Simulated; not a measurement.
Rh:
```
CELL_PARAMETERS angstrom
      2.55024     0.00000     0.00000
     -1.27512     2.20857     0.00000
      0.00000     0.00000    26.00000
ATOMIC_POSITIONS crystal
  Rh 0.00000 0.00000 0.50000
```
The run is spin-polarised.
The layer is periodic in x and y and isolated along z.

Relaxed with r²SCAN+D4.

**Question.** All from r²SCAN+D4 (plane waves, PAW), unless another level is named. Give the net moment.

**Answer.** 1.28 μB per atom.

Space group P6/mmm (flat triangular-type). The layer was typed in or built on a layer type; whether it exists free-standing was not checked. It is flat by the symmetry kept. The cell was relaxed with r²SCAN+D4 under the symmetry of its start; whether a distortion lowers the energy is not shown. Spin order of the final state: ferromagnetic, chosen from 2 collinear starts compared on coarse meshes (ties went to the first, and starts can fall back to one state), not a proven ground state. Other orbital occupations within this spin state were not tried. The pairwise dispersion correction was not fitted to metals.

Potentials: the later of the program's two PAW sets.
